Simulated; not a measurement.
The relaxed structure here is a generated cell of MoSe2: the first start was made by a random draw of sites in a space group, and the end was not matched to a known phase here, so it may be hypothetical. Known forms of MoSe2 include space group No. 194.

The end point of a relaxation of MoSe$_{2}$. Space group Fd-3m (No. 227), cubic Laves (MgCu2 type). The numbers are results of PBEsol (plane waves to 420 eV, PAW, scalar-relativistic), not measurements.

Space group Fd-3m, origin choice 1 (No. 227); a = b = c = 7.502 Å, α = β = γ = 90.00°

```json
[
 {"atom": "Mo", "site": "8b", "symmetry": "-43m", "x": "0.5000", "y": "0.5000", "z": "0.5000"},
 {"atom": "Se", "site": "16c", "symmetry": ".-3m", "x": "0.1250", "y": "0.1250", "z": "0.1250"}
]
```
(The calculation used a cell of 6 atoms; values per cell refer to that cell.)

Volume per atom: 17.59 Å³
Density: 7.99 g/cm³
Band gap: no gap (metallic)
Density of states at the Fermi level: about 1.3 states/eV/atom (0.05 eV Fermi–Dirac broadening, 11×11×11 k-mesh)
Shortest distances: Se–Se 2.65 Å; Mo–Se 3.11 Å; Mo–Mo 3.25 Å
k-mesh: 11×11×11

Band energies at high-symmetry points (eV from the Fermi level; labels of this space group; no spin-orbit coupling), from −5 eV up to 1.9 eV:

| point | energies |
|---|---|
| Γ | -2.15 -1.17 -1.17 -1.17 0.35 0.35 1.09 1.09 1.09 1.38 1.38 1.46 1.46 1.46 |
| X | -4.01 -4.01 -3.97 -3.97 -3.95 -3.95 -3.71 -3.71 -1.59 -1.59 -0.27 -0.27 0.24 0.24 0.59 0.59 1.35 1.35 |
| U | -4.65 -3.20 -2.68 -2.01 -1.99 -1.72 -1.26 -1.01 -0.59 0.16 0.50 0.61 0.66 0.89 1.04 1.62 |
| K | -4.65 -3.20 -2.68 -2.01 -1.99 -1.72 -1.26 -1.01 -0.59 0.16 0.50 0.61 0.66 0.89 1.04 1.62 |
| L | -4.21 -4.09 -4.09 -3.98 -3.98 -3.39 -2.31 -0.62 -0.62 -0.29 -0.09 -0.09 0.22 0.22 1.31 1.31 1.34 1.60 |
| W | -4.09 -4.09 -3.75 -3.75 -1.79 -1.79 -0.76 -0.76 -0.51 -0.51 -0.46 -0.46 0.12 0.12 1.38 1.38 |

No spin polarisation in the result. A magnetic state may lie lower.

The run could not lower the symmetry of its start; a shaken copy of this end point relaxes with PBEsol to P1 (No. 1), 1.53 eV/atom lower.
